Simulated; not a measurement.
ZnF2:
```cif
data_F4Zn2
_chemical_formula_sum 'Zn2 F4'
_space_group_name_H-M_alt 'P42/mnm'
_space_group_IT_number 136
_space_group_name_Hall '-P 4n 2n'
_cell_length_a 4.63019
_cell_length_b 4.63019
_cell_length_c 3.08824
_cell_angle_alpha 90.000
_cell_angle_beta 90.000
_cell_angle_gamma 90.000
loop_
_atom_site_label
_atom_site_type_symbol
_atom_site_symmetry_multiplicity
_atom_site_Wyckoff_symbol
_atom_site_fract_x
_atom_site_fract_y
_atom_site_fract_z
_atom_site_occupancy
Zn1 Zn 2 a 0.00000 0.00000 0.00000 1
F1 F 4 f 0.30329 0.30329 0.00000 1
```

Relaxed with LDA.

Problem. Give the optical modes at the zone centre with their infrared and Raman activity from DFPT, DFT-LDA with PAW potentials.

Solution. Transverse frequencies, without the LO–TO term; a row sums one degenerate level.

```csv
ω (cm⁻¹),degeneracy,IR ((D/Å)²/amu),Raman (Å⁴/amu),activity,symmetry
49,1,0.00,0,silent,B1g
117,1,0.00,0,silent,B1u
161,2,7.25,0,IR,Eu
240,1,0.00,0,silent,A2g
251,2,0.30,0,IR,Eu
256,2,0.00,1.5,Raman,Eg
311,1,11.21,0,IR,A2u
355,1,0.00,2.7,Raman,A1g
374,1,0.00,0,silent,B1u
406,2,13.14,0,IR,Eu
533,1,0.00,0.22,Raman,B2g
```

Problem. How high does the top mode go among those that the LO–TO term moves?

Solution. 516 cm⁻¹ for q along x, 516 cm⁻¹ for q along y, 480 cm⁻¹ for q along z.

Space group P4_2/mnm (rutile). Symmetry was held in the LDA relaxation; phonons on a q-mesh show no instability.

Potentials: the later of the program's two PAW sets.
